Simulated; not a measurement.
Values for one crystal, relaxed and computed with DFT-r²SCAN with PAW potentials; other levels are named.

```yaml
volume_per_atom: 18.25 Å³
electronic_character: metallic (no gap)
Density of states at the Fermi level: 0.57 states/eV per atom (mean over ±0.08 eV)
Formation energy from the elements (no fitted shifts): -0.72 eV/atom
```

Q: Pick the material that matches.
(A) YSi2Ir2, I4/mmm (Y on 2a, Si on 4e, Ir on 4d)
(B) NbP, CsCl type
(C) CeGe2Ru2, I4/mmm (Ce on 2a, Ge on 4e, Ru on 4d)
(D) CaSi, Cmcm (Ca on 4c, Si on 4c)

A: C, CeGe2Ru2, I4/mmm (Ce on 2a, Ge on 4e, Ru on 4d)

The first step of the workflow began from a Materials Project structure, measured or hypothetical; the Crystallography Open Database copy checked does not list it. Whether it is the stable phase at ambient conditions was not checked. The cell was relaxed with r²SCAN under the symmetry of its start; whether a distortion lowers the energy is not shown. Spin order of the final state: ferromagnetic, the only order run, not a proven ground state. The 4f shell is in the valence, and the state reached may lie above the lowest one. Other orbital occupations within this spin state were not tried. No Hubbard U is applied. The references are the lowest solids computed at this level, not always the standard phases. That of Ce is the fcc metal run without spin polarisation; a magnetic state of it may lie lower, which would make the formation energy less negative. Spin–orbit coupling is left out wherever it is not named.

Potentials: the later of the program's two PAW sets.
